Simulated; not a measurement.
Monolayer Y$_{2}$NO$_{2}$ (M2XT2 MXene (hcp sites)-type, P-3m1 in the vacuum cell, 5 atoms) under equal strain ε along x and y, atoms relaxed, r²SCAN+D4 (plane waves, PAW). Strained cells keep size and symmetry, so buckling is not allowed; words on stability below refer to the unstrained layer.

```json
[
 {"ε (%)": "-4", "tension xx (N/m)": "-12.33", "gap on the k-mesh (eV)": "1.69"},
 {"ε (%)": "-2", "tension xx (N/m)": "?", "gap on the k-mesh (eV)": "?"},
 {"ε (%)": "0", "tension xx (N/m)": "0.00", "gap on the k-mesh (eV)": "1.82"},
 {"ε (%)": "2", "tension xx (N/m)": "5.16", "gap on the k-mesh (eV)": "1.79"},
 {"ε (%)": "4", "tension xx (N/m)": "9.65", "gap on the k-mesh (eV)": "1.74"}
]
```

Fit the shown tensions and predict the withheld one.

A parabola gives σ = 0.00 + 274.7ε + (-837)ε² N/m, whose slope estimates C11 + C12. At ε = -0.02 that is -5.83 N/m. The run itself gave -5.84 N/m.

Do the same for the gap, with a straight line.

E_g = 1.76 + (0.74)ε eV gives 1.75 eV. The run gave 1.83 eV, so a line does not hold over the range.

The layer was typed in or built on a layer type; whether it exists free-standing was not checked. The r²SCAN+D4 relaxation kept the symmetry of its start; its stability against distortions is not shown here. The final state is ferromagnetic, chosen from 2 collinear starts compared on coarse meshes (ties went to the first, and starts can fall back to one state), not a proven ground state. Other orbital occupations within this spin state were not tried. No Hubbard U is applied. Spin–orbit coupling is left out wherever it is not named.

Potentials: the later of the program's two PAW sets.
